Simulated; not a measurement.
CsCl:
```
CELL_PARAMETERS angstrom
      0.00000     3.50312     3.50312
      3.50312     0.00000     3.50312
      3.50312     3.50312     0.00000
ATOMIC_POSITIONS crystal
  Cs 0.00000 0.00000 0.00000
  Cl 0.50000 0.50000 0.50000
```

Cartesian axes are those of the cell as given.

Q: Give the high-frequency dielectric tensor and the Born effective charge tensors of the independent atoms from DFPT, plane-wave PAW r²SCAN.

A: 
ε∞:
```
2.32  0.00  0.00
0.00  2.32  0.00
0.00  0.00  2.32
```
Z* of atom 1 (Cs), rows: field, columns: displacement, in e:
```
1.23  0.00  0.00
0.00  1.23  0.00
0.00  0.00  1.23
```
Z* of atom 2 (Cl), rows: field, columns: displacement, in e:
```
-1.23   0.00   0.00
 0.00  -1.23   0.00
 0.00   0.00  -1.23
```

Static charges for comparison (Bader): Cs1 +0.86, Cl2 -0.86 e. Born charges measure polarisation by displacement and can exceed these by far.

Space group Fm-3m (rock salt). The first step of the workflow began from a Materials Project structure, measured or hypothetical; the Crystallography Open Database files this formula in space group No. 225, but the cells were not matched. It is not the phase usual at ambient conditions (space group No. 221). Symmetry was held in the r²SCAN relaxation; whether a distortion lowers the energy is not shown. Scalar-relativistic: spin–orbit coupling is off unless named, which matters more the heavier the elements.

Potentials: the earlier of the program's two PAW sets. The files were generated under PBE; for other functionals the program regenerates the frozen cores, and for LDA and PBEsol the local potential too.
